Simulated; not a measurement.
An input:

Input:
```yaml
crystal:
  lattice:
    - [0.0, 3.7344691186, 3.7344691186]
    - [3.7344691186, 0.0, 3.7344691186]
    - [3.7344691186, 3.7344691186, 0.0]
  atoms:
    - { symbol: Ge, position: [0.625, 0.625, 0.625] }
    - { symbol: Ge, position: [0.125, 0.625, 0.625] }
    - { symbol: Ge, position: [0.625, 0.625, 0.125] }
    - { symbol: Ge, position: [0.625, 0.125, 0.625] }
kpoints:
  mp_grid: { grid: [10, 10, 10] }
hamiltonian:
  xc: r2scan
  dispersion: d4
  pseudopotentials: { kind: paw }
scf:
  occupations: { method: gaussian, width: 0.05 }
relax:
  f_tol: 0.002
  max_steps: 60
  cell: { stress_tol: 0.008 }
output: { eigenvalues: true }
```

Question: How many symmetry operations and irreducible k-points will the run report?

Answer: 48 operations, 47 of 1000 k-points.

Question: With a cutoff of 500 eV, how many plane waves at Γ?

Answer: 2685.

It took about 50 core-seconds (a rough figure) on shared server cores.

Space group Fd-3m. The workflow started from an entry of the Crystallography Open Database (COD). Its sites differ from those of the usual phase in this space group: another stacking or structure type. The r²SCAN+D4 relaxation kept the symmetry of its start; its stability against distortions is not shown here.

Potentials: the later of the program's two PAW sets.

The program is a plane-wave DFT code.
